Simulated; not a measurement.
**CdS with Sn replacing Cd: do the settings matter for the field gradients?**

Cell: a supercell of CdS (wurtzite type, P6_3mc) built from an entry of the Crystallography Open Database (COD), with all atoms left at the host's positions.

Space group P3m1 (No. 156); a = 8.3000, c = 13.4740 Å, γ = 120.00°.

```
site  Wyckoff  site symmetry       x       y       z
  Sn       1a            3m.  0.0000  0.0000  0.0000
 Cd2       1a            3m.  0.0000  0.0000  0.5000
 Cd3       3d            .m.  0.0000  0.5000  0.0000
 Cd4       3d            .m.  0.0000  0.5000  0.5000
 Cd9       3d            .m.  0.1667  0.8333  0.2500
Cd10       3d            .m.  0.1667  0.8333  0.7500
Cd15       1c            3m.  0.6667  0.3333  0.2500
Cd16       1c            3m.  0.6667  0.3333  0.7500
 S17       1a            3m.  0.0000  0.0000  0.1875
 S18       1a            3m.  0.0000  0.0000  0.6875
 S19       3d            .m.  0.0000  0.5000  0.1875
 S20       3d            .m.  0.0000  0.5000  0.6875
 S25       3d            .m.  0.1667  0.8333  0.4375
 S26       3d            .m.  0.1667  0.8333  0.9375
 S31       1c            3m.  0.6667  0.3333  0.4375
 S32       1c            3m.  0.6667  0.3333  0.9375
```

One atom of each set is listed.

Reference run. Computed with an electronic-structure code: DFT, PBE, plane waves and PAW, scalar-relativistic, 420 eV cutoff, Γ-centred 3×3×2 k-points, Fermi–Dirac smearing 0.01 eV.

(1) The input is changed as follows: `kpoints.mp_grid.grid`: [3, 3, 2] → [4, 4, 3]; `hamiltonian.xc`: pbe → revpbe. What happens to V_zz (10²¹ V/m²) and η?

Answers

(1) 

```json
{"site": "Sn", "V_zz reference": "-0.069", "η reference": "0.00", "V_zz changed": "0.097", "η changed": "0.00"}
{"site": "Cd2", "V_zz reference": "-0.20", "η reference": "0.00", "V_zz changed": "-0.24", "η changed": "0.00"}
{"site": "Cd3", "V_zz reference": "1.08", "η reference": "0.64", "V_zz changed": "0.96", "η changed": "0.64"}
{"site": "Cd4", "V_zz reference": "-0.29", "η reference": "0.03", "V_zz changed": "-0.32", "η changed": "0.02"}
{"site": "Cd9", "V_zz reference": "-1.08", "η reference": "0.90", "V_zz changed": "-1.04", "η changed": "0.80"}
{"site": "Cd10", "V_zz reference": "0.55", "η reference": "0.39", "V_zz changed": "0.44", "η changed": "0.56"}
{"site": "Cd16", "V_zz reference": "-0.091", "η reference": "0.00", "V_zz changed": "-0.13", "η changed": "0.00"}
{"site": "S17", "V_zz reference": "0.14", "η reference": "0.00", "V_zz changed": "-0.19", "η changed": "0.00"}
{"site": "S19", "V_zz reference": "-0.23", "η reference": "0.99", "V_zz changed": "0.18", "η changed": "0.96"}
{"site": "S20", "V_zz reference": "-0.16", "η reference": "0.31", "V_zz changed": "-0.14", "η changed": "0.49"}
{"site": "S25", "V_zz reference": "0.40", "η reference": "0.11", "V_zz changed": "0.34", "η changed": "0.19"}
{"site": "S26", "V_zz reference": "-0.13", "η reference": "0.33", "V_zz changed": "-0.49", "η changed": "0.14"}
```

The largest change of V_zz along a kept axis is on S26, from -0.13 to -0.49. Where |V_zz| stays above 0.1 and the axes keep their order, η moves most on S26, from 0.33 to 0.14. V_zz changes sign on S17 (same axis), Sn (same axis). On S19 the largest principal value lies along another axis in the second run, so the two V_zz can't be compared directly. The table leaves out 4 of the 16 sites, with |V_zz| up to 0.72; their tensors move by 0.04 at most along any direction. The statements above cover all sites. SCF iterations: 14 and 12.

On the reference run: The run isn't spin-polarised, and a state with spin may lie lower. The defect repeats with the cell of 32 atoms, so it feels its images: sites between two images don't show the values beside a lone defect, and zeros or small values of η there can come from the images' arrangement. Cd and S carry a gradient in the pure host already, so the values there aren't the defect's effect alone. The defect cell has no gap above 0.1 eV on its mesh, so the values can hang on the smearing and the k-mesh. Without spin–orbit coupling (the program notes it for Cd and Sn) the gradients can shift by some per cent, and by up to a factor of two, as the program warns. The neighbours have not yet relaxed around the defect (largest force 1.3 eV/Å), so a real crystal will differ.

Cost: of two timed runs behind this (inputs of 32 atoms), the shorter took 2 min of wall time and the longer 3.3 min, on 4 threads of Arm Neoverse N1. Launch command: `dft run input.yaml --threads 4 --pin off --max-ram 8192MiB --backend cpu --events-out ev --progress --plain --runs-dir out`. The machines were shared, and the program was a development build.
